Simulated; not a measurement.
**NaPtI3 and its competing phases**

Theory: DFT PBE, scalar-relativistic, plane waves, PAW. All cells share a 420 eV cutoff and Γ-centred k meshes spaced at most about 0.3 Å⁻¹ (about 0.25 or finer for metals, 2π included). No spin polarisation.

Energies over the elements count from the elements' standard structures at the same level, with no fitted energy shifts.

All energies are static (0 K, no zero-point motion). Weakly bound directions are ill-defined at this level, which has no dispersion term (PtI2 P2_1/c). Spin–orbit coupling, which can matter for I and Pt, is left out. The reference form of I is held partly by dispersion forces, which this level lacks.

The competitors are the elements and 8 reference phases of this chemical system (from databases or known types: Na3Pt, NaI, NaPt, NaPt2, Pt3I8, PtI2, PtI3, PtI4), relaxed at the same level; other known phases may be missing.

The candidate was reached from: perovskite family, tilts a0a0c+.

```
CELL_PARAMETERS angstrom
7.66280 0.00000 0.00000
0.00000 7.66280 0.00000
0.00000 0.00000 5.65719
ATOMIC_POSITIONS crystal
Na 0.00000 0.50000 0.50000
Na 0.50000 0.00000 0.50000
Pt 0.50000 0.50000 0.00000
Pt 0.00000 0.00000 0.00000
I 0.81364 0.31364 0.00000
I 0.68636 0.81364 0.00000
I 0.50000 0.50000 0.50000
I 0.18636 0.68636 0.00000
I 0.31364 0.18636 0.00000
I 0.00000 0.00000 0.50000
```

**Question.** Is it stable, and against what?

**Answer.** Not stable. Its formation energy is -0.445 eV/atom. The lowest competing mixture at this composition is this:

| phase | space group | source | share of atoms | ΔE_f (eV/atom) |
| --- | --- | --- | --- | --- |
| NaI | Fm-3m (No. 225) | COD | 0.4000 | -1.280 |
| PtI2 | P2_1/c (No. 14) | Materials Project | 0.6000 | -0.164 |

The mixture lies at -0.610 eV/atom, and the candidate lies 165 meV/atom above it. The candidate matches no cell in the subsets of the Crystallography Open Database and the Materials Project at hand. It is metastable at best. Whether it is a true minimum wasn't tested by phonons.
